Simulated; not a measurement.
Here is the system:

NbP:
```
NbP
1.0
    3.07861     0.00000     0.00000
    0.00000     3.07861     0.00000
    0.00000     0.00000     3.07861
Nb P
1 1
Direct
  0.00000   0.00000   0.00000
  0.50000   0.50000   0.50000
```

This is the PBEsol-relaxed structure.

All from DFT-PBEsol with PAW potentials, unless another level is named. Predict the Hill bulk and shear moduli.

209 and 130 GPa.

Give the elastic constants (relaxed ions, GPa).

C11 = 385, C12 = 121, C44 = 128.

Space group Pm-3m (CsCl type). The cell is a constructed one: a structure type filled with these elements; neither database checked (COD, Materials Project) lists it. COD files the formula under space group No. 141, so this cell is another polymorph or a model. Whether it is the stable phase at ambient conditions was not checked. The cell was relaxed with PBEsol under the symmetry of its start; of distortions, only those at the zone centre were tested. The run is not spin-polarised. As this level gives no gap, shear constants depend on the k-mesh and smearing (Fermi–Dirac, 0.1 eV here).

Potentials: the earlier of the program's two PAW sets. The files were generated under PBE; for other functionals the program regenerates the frozen cores, and for LDA and PBEsol the local potential too.
